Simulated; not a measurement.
Problem. Write an input for a single-point calculation of Fr with PBEsol (scalar-relativistic), a cutoff of 600 eV (density cutoff 5 times that), a Γ-centred 10×10×10 mesh and Gaussian smearing of 0.05 eV, without spin polarisation. Forces, stress and eigenvalues are wanted. The structure:
```
CELL_PARAMETERS angstrom
-3.5097600031 3.5097600031 3.5097600031
3.5097600031 -3.5097600031 3.5097600031
3.5097600031 3.5097600031 -3.5097600031
ATOMIC_POSITIONS crystal
Fr 0.0000000000 0.0000000000 0.0000000000
```

Solution. 
```yaml
crystal:
  lattice:
    - [-3.5097600031, 3.5097600031, 3.5097600031]
    - [3.5097600031, -3.5097600031, 3.5097600031]
    - [3.5097600031, 3.5097600031, -3.5097600031]
  atoms:
    - { symbol: Fr, position: [0.0, 0.0, 0.0] }
basis:
  ecutwfc: 600
  ecutrho_ratio: 5
kpoints:
  mp_grid: { grid: [10, 10, 10] }
hamiltonian:
  xc: pbesol
scf:
  occupations: { method: gaussian, width: 0.05 }
output:
  forces: true
  stress: true
  eigenvalues: true
```

Run as written, it has 19 valence electrons, 5775 plane waves at Γ, 48 symmetry operations and 47 irreducible k-points; it took 6 SCF iterations in all. It took of the order of 7 core-seconds on a shared host.
